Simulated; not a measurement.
Input:

VN (rock salt)

```xyz
2
Lattice="0.0000 2.0514 2.0514 2.0514 0.0000 2.0514 2.0514 2.0514 0.0000" Properties=species:S:1:pos:R:3 pbc="T T T"
N      0.0000     0.0000     0.0000
V      2.0514     2.0514     2.0514
```

Scan: atom 2 (V, nearest neighbour N at 2.051 Å; its periodic images, 2.9 Å or more away, move with it) is displaced towards the nearest neighbour, direction (-1.000, 0.000, 0.000) in Cartesian axes, by s. The other atoms stay.

These are r2SCAN (plane waves to 500 eV, PAW, scalar-relativistic) values and carry that method's errors. k mesh 16×16×16 (Γ-centred), Fermi-Dirac smearing 0.05 eV. Energies are smeared free energies. Left out: 2 of 11 points, with atoms too close for the PAW data. With partly filled bands, energies and forces of such displacements shift with the k mesh and the smearing. On this mesh the relaxed cell isn't quite at rest: it carries a pressure of -0.7 GPa (compression positive) at the zero of the scan. Relaxed VN ends ferromagnetic. VN was relaxed with its symmetry unable to fall. The magnetic order is the one the run started from; other orders were not tried. ΔE is measured from the undisplaced structure.

The scan covers s from -0.328 to 0.328 Å in 9 points.

Q: Is the energy the same for equal positive and negative displacements?

A: Even: the same for both signs. With its periodic images moving along, the atom's site symmetry in this cell is m-3m.

Q: What is the energy change at s = 0.328 Å?

A: 471 meV/cell.

Q: What force acts on the atom along the line at s = -0.328 Å?

A: 3.83 eV/Å.

Q: What is the force constant k = d²E/ds² of this move at s = 0?

A: 5.91 eV/Å².

Q: With two atoms in the cell this is the zone-centre optical mode. What wavenumber follows?

A: 382 cm⁻¹.

(For displaced atoms, the force is minus the slope of the energy, and its curvature is a force constant, which sets phonon frequencies.)
